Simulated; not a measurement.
The relaxed structure here is a generated cell of Ta: the first start was made by a random draw of sites in a space group, and the end was not matched to a known phase here, so it may be hypothetical. Known forms of Ta include space group No. 229.

One stationary structure of Ta. Space group P4/mmm (No. 123). Calculation: PBE (plane waves to 420 eV, PAW, scalar-relativistic).

```cif
data_Ta4
_chemical_formula_sum 'Ta4'
_space_group_name_H-M_alt 'P 1'
_space_group_IT_number 1
_cell_length_a 3.72140
_cell_length_b 3.72140
_cell_length_c 6.92648
_cell_angle_alpha 90.000
_cell_angle_beta 90.000
_cell_angle_gamma 90.000
loop_
_space_group_symop_operation_xyz
  'x, y, z'
loop_
_atom_site_label
_atom_site_type_symbol
_atom_site_fract_x
_atom_site_fract_y
_atom_site_fract_z
_atom_site_occupancy
Ta1 Ta 0.00000 0.50000 0.00000 1
Ta2 Ta 0.50000 0.00000 0.00000 1
Ta3 Ta 0.00000 0.00000 0.31575 1
Ta4 Ta 0.00000 0.00000 0.68425 1
```

| Item | Value |
|---|---|
| Volume per atom | 23.98 Å³ |
| Band gap | no gap (metallic) |
| Density of states at the Fermi level | about 1.2 states/eV/atom (0.05 eV Fermi–Dirac broadening, 13×13×7 k-mesh) |
| Shortest distances | Ta–Ta 2.55 Å |
| k-mesh | 13×13×7 |

Band energies at high-symmetry points (eV from the Fermi level; labels of this space group; no spin-orbit coupling), from −5 eV up to 1.7 eV:

| point | energies |
|---|---|
| Γ | -4.69 -3.74 -2.83 -2.59 -1.90 -1.83 -1.83 -0.23 -0.23 -0.07 -0.01 1.24 |
| X | -4.76 -3.20 -2.44 -1.92 -1.68 -1.58 -0.72 -0.65 -0.28 -0.20 0.03 0.23 0.75 |
| M | -3.52 -3.52 -3.24 -3.03 -2.49 -1.51 -0.95 -0.95 0.13 0.13 1.20 1.20 |
| Z | -4.57 -4.46 -2.87 -2.82 -2.34 -2.34 -1.30 -1.18 -0.98 |
| R | -3.71 -3.62 -3.01 -1.97 -1.82 -1.59 -1.37 -1.26 -0.56 -0.11 0.26 0.30 1.04 |
| A | -4.23 -3.26 -3.26 -3.26 -1.22 -1.22 -0.67 -0.47 -0.47 0.05 0.92 0.99 |

No spin polarisation in the result.

The run could not lose the symmetry of its start, so the end can be a saddle point.
